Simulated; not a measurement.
All-electron card of Mn$_{3}$ZnN

```
CELL_PARAMETERS angstrom
3.90200 0.00000 0.00000
0.00000 3.90200 0.00000
0.00000 0.00000 3.90200
ATOMIC_POSITIONS crystal
Mn 0.00000 0.50000 0.50000
Mn 0.50000 0.00000 0.50000
Mn 0.50000 0.50000 0.00000
Zn 0.00000 0.00000 0.00000
N 0.50000 0.50000 0.50000
```

Atom numbers follow the list: Mn1, Mn2, Mn3, Zn4, N5.

The conventional cell has a = 3.902 Å, b = 3.902 Å, c = 3.902 Å, α = 90.00°, β = 90.00°, γ = 90.00°. Around Mn (atom 1) lie 2 N at 1.95 Å. Zn (atom 4) is surrounded by 12 Mn at 2.76 Å. Around N (atom 5) lie 6 Mn at 1.95 Å.

The geometry is COD entry 1009051, unchecked; take it as a test cell.

Runs of this kind can end on a higher state of the open shell or of the magnetic order, so this needn't be the ground state of the method.

Methods: DFT, PBE, all-electron LAPW, scalar-relativistic; DFT, PBE, PAW with the program's default frozen-core files, scalar-relativistic; DFT, PBE, all-electron PAW with datasets made for the crystal, scalar-relativistic.

For LAPW: a Γ-centred 9×9×9 k mesh, Fermi–Dirac smearing of 0.08 eV, basis error target 1 meV/atom, spin-polarised from start moments Mn1 4, Mn2 4, Mn3 4 μB. PAW takes a cutoff of 420 eV at this cell. The crystal-made all-electron datasets (AE datasets) take a cutoff of 440 eV at this cell. The runs share mesh, smearing and spin set-up. Values come from LAPW unless marked.

| Property | Result |
| --- | --- |
| Pressure at this cell | -6.72 GPa |
| Volume per atom | 80.2 bohr³ |

Band gap: what does the calculation give?

None at this level of theory (metallic, semimetallic, or a small gap that the functional closes).

Give the computed value. Density of states at the Fermi level (0.2 eV bin).

6.25 states/eV per cell.

Predict this quantity. Bader charges (from the PAW run).

Mn1 +0.58, Zn4 -0.20, N5 -1.55 e.

Contact hyperfine fields (crystal-made datasets): what does the calculation give?

Mn1 -20.7, Zn4 -38.2, N5 -4.4 T, core polarisation included, positive along the moment of the spin-up electrons.

Give the computed value. Moment of the cell.

7.25 μB.

Give the computed value. Löwdin charges (with 1.01 e of the cell spilling out of the atomic basis, so their sizes and signs hang on that basis).

Mn1 0.34, Zn4 0.89, N5 -0.90 e.

Moments in the spheres: what does the calculation give?

Mn1 2.40, Zn4 -0.05, N5 -0.11 μB.

Cost: 3 timed runs behind this (inputs of 5 atoms) needed 36 s to 2.9 min of wall time each, on 2 threads (processor not recorded). The program was a development build.
